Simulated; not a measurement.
Values for one crystal, relaxed and computed with an electronic-structure code at the PBE level (PAW); other levels are named.

| Item | Value |
|---|---|
| Volume per atom | 10.75 Å³ |
| Band gap | 1.20 eV (direct) |
| Gap with spin–orbit coupling | 1.20 eV |
| Conduction-band minimum | at Γ |
| Valence-band maximum | at Γ |
| Hole effective mass | 0.54, 0.54, 5.3 mₑ (principal values) |
| Formation energy from the elements (no fitted shifts) | -0.063 eV/atom |

Question: Pick the material that matches.
A. GaN, P6_222 (Ga on 3d, N on 3c)
B. LaN, zinc blende
C. ZnO, Pm-3n (Zn on 6c, O on 6d)
D. NiO, nearly rock salt

Answer: A, GaN, P6_222 (Ga on 3d, N on 3c)

The start of the workflow was typed in or built on a structure type; neither database checked (COD, Materials Project) lists it. It is not the phase usual at ambient conditions (space group No. 186, 216). The PBE relaxation kept the symmetry of its start; whether a distortion lowers the energy is not shown. The references are the lowest solids computed at this level, not always the standard phases (solids in place of the gases). Scalar-relativistic: spin–orbit coupling is off unless named, which matters more the heavier the elements.

Potentials: the later of the program's two PAW sets.
